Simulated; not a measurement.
**AlNi: one structure**

```cif
data_Al4Ni4
_chemical_formula_sum 'Ni4 Al4'
_space_group_name_H-M_alt 'Fm-3m'
_space_group_IT_number 225
_space_group_name_Hall '-F 4 2 3'
_cell_length_a 4.80017
_cell_length_b 4.80017
_cell_length_c 4.80017
_cell_angle_alpha 90.000
_cell_angle_beta 90.000
_cell_angle_gamma 90.000
loop_
_atom_site_label
_atom_site_type_symbol
_atom_site_symmetry_multiplicity
_atom_site_Wyckoff_symbol
_atom_site_fract_x
_atom_site_fract_y
_atom_site_fract_z
_atom_site_occupancy
Ni1 Ni 4 a 0.00000 0.00000 0.00000 1
Al1 Al 4 b 0.50000 0.50000 0.50000 1
```

### Question
List the strongest reflections for neutron radiation (λ = 1.5401 Å).

### Answer
Simulated powder pattern, neutron, λ = 1.5401 Å (kinematic, ideal powder, no thermal factors, coherent scattering alone; the 30 strongest lines at most, above 1 %, up to 2θ = 90°):

```tsv
2θ (°)	d (Å)	I/Imax (%)	hkl
32.26	2.771	41	(111)
37.43	2.400	94	(200)
53.97	1.697	100	(220)
64.29	1.447	38	(311)
67.52	1.386	48	(222)
79.84	1.200	29	(400)
88.74	1.101	26	(331)
```

Relaxed structure: PBEsol, not spin-polarised, no dispersion term. These elements were put into this structure type; it need not be a real phase. Analysis: spglib and pymatgen, 0.01 Å.
